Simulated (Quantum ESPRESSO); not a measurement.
Field gradients of Cd(HO)$_{2}$ from PBE PAW (JTH datasets; density from pw.x of a modified build of Quantum ESPRESSO, gradients reconstructed from it by a script). The input of pw.x:

```
&CONTROL
  calculation = 'scf'
  prefix = 'x'
  pseudo_dir = './pseudo'
  outdir = './out'
  tprnfor = .true.
/
&SYSTEM
  ibrav = 0
  nat = 5
  ntyp = 3
  ecutwfc = 60
  ecutrho = 240
  occupations = 'fixed'
  nbnd = 17
/
&ELECTRONS
  conv_thr = 1e-11
/
ATOMIC_SPECIES
Cd 112.414 Cd.GGA_PBE-JTH.UPF
H 1.008 H.GGA_PBE-JTH.UPF
O 15.999 O.GGA_PBE-JTH.UPF
CELL_PARAMETERS angstrom
    3.515529875394     0.000000000000     0.000000000000
   -1.757764937697     3.044538179854     0.000000000000
    0.000000000000     0.000000000000     4.642980000000
ATOMIC_POSITIONS crystal
Cd     0.000000000000     0.000000000000     0.000000000000
H      0.666666666667     0.333333333333     0.559575156645
H      0.333333333333     0.666666666667     0.440424843355
O      0.666666666667     0.333333333333     0.759370000000
O      0.333333333333     0.666666666667     0.240630000000
K_POINTS automatic
7 7 5 0 0 0
```
The cell was made here from a computed Materials Project entry: H2 and its equivalents moved by 0.04 Å along (0.00, 0.00, 1.00), space group kept. The parent is Cd(HO)2 in P-3m1; whether this form has been observed was not checked. Stability against distortions was not tested.

Vzz is the sum of three terms, each taken along its main axis: the smooth valence density, the ions (nucleus and frozen core) with the augmentation charges of all other spheres, and the all-electron minus smooth density in the atom's own sphere. The split hangs on the datasets.  Cores are frozen. Against all-electron runs on small test molecules, this scheme's |Vzz| missed by −3 to +1 % on H, −2 to +6 % on O. Cd had no test against all-electron runs.

| site | smooth valence density | ions and other spheres | own sphere | Vzz (a.u.) |
|---|---|---|---|---|
| Cd (atom 1) | 0.139 | -0.153 | … | … |
| H (atoms 2, 3) | -1.484 | 2.076 | … | … |
| O (atoms 4, 5) | -0.053 | 0.322 | … | … |

**Question.** What belongs in the gaps?

**Answer.** 
- Cd (atom 1), own sphere: 0.423
- Cd (atom 1), Vzz (a.u.): 0.409
- H (atoms 2, 3), own sphere: -0.004
- H (atoms 2, 3), Vzz (a.u.): 0.588
- O (atoms 4, 5), own sphere: 0.770
- O (atoms 4, 5), Vzz (a.u.): 1.039
